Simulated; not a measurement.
## ZrS2: Ti on a Zr site

Computed with DFT PBE, scalar-relativistic, plane waves, PAW. Settings: 420 eV cutoff, 2×2×2 k-mesh, shifted by half a step, Gaussian smearing of 0.01 eV, collinear spin.

Host crystal, relaxed:

```
CELL_PARAMETERS angstrom
3.68521 0.00000 0.00000
-1.84260 3.19148 0.00000
0.00000 0.00000 6.75791
ATOMIC_POSITIONS crystal
Zr 0.00000 0.00000 0.00000
S 0.66667 0.33333 0.78568
S 0.33333 0.66667 0.21432
```

Supercell of 18 atoms, rows in host cell vectors: 0 2 0; 1 0 1; 2 1 -1. Atoms relax at the host's cell, keeping the symmetry that the supercell leaves at the site. The cell is small, so energies carry finite-size errors of tenths of an eV. The host's Kohn–Sham gap is 1.14 eV.

Starting moments were lost in some runs.

Defect: Ti on a Zr site at (0.000, 0.000, 0.000) of the host cell, charge 0.

Task: Give the relaxed supercell.

Result:
```
CELL_PARAMETERS angstrom
-3.68521 6.38297 0.00000
3.68521 0.00000 6.75791
5.52781 3.19148 -6.75791
ATOMIC_POSITIONS crystal
Ti 0.00000 0.00000 0.00000
Zr 0.50000 0.00000 0.00000
Zr 0.33158 0.33227 0.33092
Zr 0.83453 0.33219 0.33023
Zr 0.16547 0.66781 0.66977
Zr 0.66842 0.66773 0.66908
S 0.17878 0.75564 0.96427
S 0.69891 0.75528 0.96364
S 0.51996 0.08026 0.29324
S 0.01875 0.07496 0.28190
S 0.35316 0.41366 0.62703
S 0.85326 0.41207 0.62575
S 0.30109 0.24472 0.03636
S 0.82122 0.24436 0.03573
S 0.64684 0.58634 0.37297
S 0.14674 0.58793 0.37425
S 0.48004 0.91974 0.70676
S 0.98125 0.92504 0.71810
```
Around the defect: 2 S at 2.47 Å, 4 S at 2.48 Å. 

Wall times with 18 atoms in the input, where recorded: PBE single point, 3.1 s; PBE relaxation (3 runs), 24 to 49 s each. They ran on 4 threads of Arm Neoverse V2. Launch command: `dft run input.yaml --threads 4 --pin off --max-ram 8192MiB --backend cpu --events-out ev --progress --plain --runs-dir out`. Each time covers all that its run computed. The machines were shared, and the program was a development build.
